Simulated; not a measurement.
A starting guess for AgRh:

```
CELL_PARAMETERS angstrom
      2.78954     0.00000     0.00000
      0.00000     2.78954     0.00000
      0.00000     0.00000     3.94500
ATOMIC_POSITIONS crystal
  Rh 0.00000 0.00000 0.00000
  Ag 0.50000 0.50000 0.50000
```

### Question
What pressure does DFT-PBE with PAW potentials find here?

### Answer
4.8 GPa.

### Question
Cell and atoms are relaxed under the start's symmetry. What changes?

### Answer
The volume grows by 3.2 % and the energy changes by -26 meV/atom; space group P4/mmm. Structure at the end of this first relaxation, on a coarse k-mesh:
```
CELL_PARAMETERS angstrom
      2.73303     0.00000     0.00000
      0.00000     2.73303     0.00000
      0.00000     0.00000     4.23940
ATOMIC_POSITIONS crystal
  Rh 0.00000 0.00000 0.00000
  Ag 0.50000 0.50000 0.50000
```

The start of the workflow was typed in or built on a structure type; neither database checked (COD, Materials Project) lists it. Its standing as an ambient phase is unchecked. The cell was relaxed with PBE under the symmetry of its start; whether a distortion lowers the energy is not shown. The run is not spin-polarised. Its formation energy is positive at this level, so the cell may be metastable or incomplete.

Potentials: the earlier of the program's two PAW sets.
